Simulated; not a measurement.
The relaxed structure here is a generated cell of SnS2: the first start was made by a random draw of sites in a space group, and the end was not matched to a known phase here, so it may be hypothetical. Known forms of SnS2 include space group No. 164.

One stationary structure of SnS2. Space group I4/mmm (No. 139). All values below come from PBEsol (plane waves to 420 eV, PAW, scalar-relativistic).

```cif
data_S4Sn2
_chemical_formula_sum 'S4 Sn2'
_space_group_name_H-M_alt 'I4/mmm'
_space_group_IT_number 139
_space_group_name_Hall '-I 4 2'
_cell_length_a 5.26122
_cell_length_b 5.26122
_cell_length_c 4.86500
_cell_angle_alpha 90.000
_cell_angle_beta 90.000
_cell_angle_gamma 90.000
loop_
_atom_site_label
_atom_site_type_symbol
_atom_site_symmetry_multiplicity
_atom_site_Wyckoff_symbol
_atom_site_fract_x
_atom_site_fract_y
_atom_site_fract_z
_atom_site_occupancy
S1 S 4 d 0.00000 0.50000 0.25000 1
Sn1 Sn 2 b 0.00000 0.00000 0.50000 1
```
(The calculation used a cell of 3 atoms; values per cell refer to that cell.)

| Item | Result |
|---|---|
| Volume per atom | 22.44 Å³ |
| Band gap | zero (metallic) |
| Density of states at the Fermi level | about 0.42 states/eV/atom (0.05 eV Fermi–Dirac broadening, 13×13×13 k-mesh) |
| Shortest distances | S–S 2.43 Å; S–Sn 2.90 Å |
| k-mesh | 13×13×13 |

Band energies at high-symmetry points (eV from the Fermi level; labels of this space group; no spin-orbit coupling), from −5 eV up to 2.1 eV:

```csv
point,energies
Γ,-4.75 -3.56 -3.56 -1.46 -1.46 1.74
X,-2.85 -2.53 -0.47 0.15 1.51
M,-4.36 0.00 0.00
Z,-4.33 -0.08 -0.08
Z0,-4.33 -0.08 -0.08
P,-4.66 -1.59 -1.36 -1.32 -1.32 1.30
N,-4.06 -3.51 -2.65 -1.42 -1.31 0.22
```

No spin polarisation in the result.

The run could not lose the symmetry of its start: the end is stationary, and may be a saddle point rather than a minimum.
